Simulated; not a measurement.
**Stress against strain in AlRu**

```
CELL_PARAMETERS angstrom
2.99160 0.00000 0.00000
0.00000 2.99160 0.00000
0.00000 0.00000 2.99160
ATOMIC_POSITIONS crystal
Al 0.00000 0.00000 0.00000
Ru 0.50000 0.50000 0.50000
```

Atom numbers follow the list: Al1, Ru2.

The conventional cell has a = 2.992 Å, b = 2.992 Å, c = 2.992 Å, α = 90.00°, β = 90.00°, γ = 90.00°. Around Al (atom 1) lie 8 Ru at 2.59 Å. Ru (atom 2) has 8 Al at 2.59 Å as nearest neighbours.

The cell comes from COD entry 1527371, which wasn't checked; take it as a given geometry.

Spin polarisation is left out, and whether a magnetic state lies lower isn't shown here.

These are results of an electronic-structure code, DFT, PBEsol, all-electron LAPW, scalar-relativistic, not measurements.

Settings: a Γ-centred 12×12×12 k mesh, Fermi–Dirac smearing of 0.05 eV, basis error target 1 meV/atom, no spin polarisation.

The strain is applied along the Cartesian axes of the cell as listed (the other components stay zero). Fractional coordinates are held (clamped ions).

σ is the change of stress from the unstrained cell, whose pressure is -3.42 GPa (positive in compression); in σ tension is positive, so slopes are stress–strain coefficients at that pressure. In a metal the k mesh adds noise.

Only quantities that a quadratic follows smoothly over the whole series are listed; rougher ones are left out.

| εzz | σzz (GPa) | σxx (GPa) |
| --- | --- | --- |
| -0.0200 | -6.92 | -3.08 |
| 0.0000 | 0.00 | 0.00 |
| 0.0100 | 3.11 | 1.40 |
| 0.0200 | 6.02 | 2.72 |

**Question.** Fit the series and read off the stiffness at zero strain.

**Answer.** Least-squares fits y = p0 + p1 x + p2 x² to the rows give σzz (GPa): p1 = 323, p2 = -1100; σxx (GPa): p1 = 145, p2 = -450. So C11 = 323 GPa and C12 = 145 GPa, which gives B = (C11 + 2 C12)/3 = 204 GPa.

**Question.** One run, at εzz = -0.0100, is withheld. Predict its row.

**Answer.** The fits give -3.35, -1.50; the run gave -3.34, -1.50.

Run times: 5 timed runs behind this (inputs of 2 atoms) took 19 to 33 s of wall time each (median 31 s), on one thread of Arm Neoverse V2. Launch command: `dft run input.yaml --threads 1 --pin off --max-ram 3072MiB --backend cpu --events-out ev --progress --plain --runs-dir out`. The hosts were shared, and the program was a development build.
